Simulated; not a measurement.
Theory: DFT PBE, scalar-relativistic, plane waves, PAW. All cells share a 420 eV cutoff and Γ-centred k meshes spaced at most about 0.3 Å⁻¹ (about 0.25 or finer for metals, 2π included). Spin is collinear in cells that carry moments; the others ran without spin or lost their moments.

The zero of energy is the elements' standard structures at the same level; no fitted shifts are applied.

Temperature and zero-point effects are left out. The magnetic state reached may not be the lowest.

The competitors are the elements and 7 reference phases of this chemical system (from databases or known types: Al3Ni, Al3Ni2, Al3Ni5, Al4Ni3, AlNi, AlNi2, AlNi3), relaxed at the same level; other known phases may be missing.

Question: Find a crystal containing Al and Ni that lies within 0.1 eV/atom of the hull of database phases or under it, and is metallic.

Answer: AlNi2, space group Cmcm (No. 63), at -0.447 eV/atom against the elements, with no gap on its mesh. Al has 10 Ni at 2.47–2.61 Å and 2 Al at 2.69 Å; Ni is surrounded by 5 Al at 2.47–2.61 Å and 7 Ni at 2.51–2.60 Å.

```
Al Ni
1.0
     3.86803   -2.18138    0.00000
     3.86803    2.18138    0.00000
     0.00000    0.00000    4.15716
Al Ni
2 4
Direct
  0.19628 0.80372 0.75000
  0.80372 0.19628 0.25000
  0.50982 0.15405 0.75000
  0.84595 0.49018 0.75000
  0.15405 0.50982 0.25000
  0.49018 0.84595 0.25000
```

The lowest competing mixture:

```tsv
phase	space group	source	share of atoms	ΔE_f (eV/atom)
AlNi3	Pm-3m (No. 221)	Materials Project	0.3333	-0.431
Al3Ni5	Cmmm (No. 65)	Materials Project	0.6667	-0.562
```

The candidate lies 71 meV/atom above it. The candidate matches no cell in the subsets of the Crystallography Open Database and the Materials Project at hand. It is metastable at best. Checks: no imaginary mode on a 2×2×2 q mesh. Other answers may fit too; this one was computed.
